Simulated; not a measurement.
**RbCaBr3 (Pm-3m), two-dimensional strain map**

Level of theory: DFT PBE, scalar-relativistic, plane waves, PAW. Settings: plane waves to 420 eV, k-mesh 4×4×4 (Γ-centred), Gaussian smearing 0.05 eV. No spin polarisation. Energies are free energies at this smearing, counted from the undisturbed cell; pressure is positive in compression.

The undisturbed cell (as given, not relaxed at this level; it stands at 0.0 GPa, and it needn't be the usual structure):

```
CELL_PARAMETERS angstrom
5.73669 0.00000 0.00000
0.00000 5.73669 0.00000
0.00000 0.00000 5.73669
ATOMIC_POSITIONS crystal
Rb 0.50000 0.50000 0.50000
Ca 0.00000 0.00000 0.00000
Br 0.50000 0.00000 0.00000
Br 0.00000 0.50000 0.00000
Br 0.00000 0.00000 0.50000
```

The cell is strained by p along both x and y and by q along z, fractional coordinates fixed. Points are written (p, q).

Energy above the undisturbed cell in meV/atom (a dash: not computed):

```csv
p \ q,-0.050,-0.025,0.000,0.025,0.050
-0.050,60.1,43.0,34.6,?,35.8
0.000,14.6,–,0.0,–,?
0.050,31.3,–,26.0,–,45.2
```

(1) Fill in the withheld energies.

Results:

(1) (-0.050, 0.025): 32.7; (0.000, 0.050): 10.8.

Symmetry holds off the tilts and polar distortions that many cubic perovskites undergo.

Run times: 11 of the runs behind this (PBE single point; inputs of 5 atoms) took 2.9 to 5.5 s of wall time each (median 4.8 s), on one thread (processor not recorded). The program was a development build.
